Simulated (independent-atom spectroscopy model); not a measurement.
# LiVSi₂O₆: electron backscattering and penetration

Material: LiVSi₂O₆, density 3.373 g/cm³ (from a DFT-relaxed cell). Monte Carlo simulation with 6000 electron tracks, free-atom Dirac elastic cross sections and the Joy-Luo stopping power; no straggling, secondaries or channelling.

Input settings:

```yaml
task: "sem"
elements: ["Li", "V", "Si", "O"]
counts: [1, 1, 2, 6]
density: 3.373   # g/cm^3
beam_energy: [2, 5, 7]   # keV
tilt: 30   # deg
```

Beam tilt 30° from the normal.

```
beam (keV)  backscatter coefficient  mean exit energy / beam energy  depth holding 99 % of tracks (nm)  median deposition depth (nm)  radius holding 90 % of exits (nm)
         2                     0.20                            0.63                                 53                            18                                 34
         5                     0.19                            0.63                                240                            82                                150
         7                     0.19                            0.62                                420                           140                                270
```

Run: 0.50 s of CPU time on 1 thread of Intel(R) Xeon(R) Processor @ 2.60GHz (shared host), peak memory 0.87 GiB.
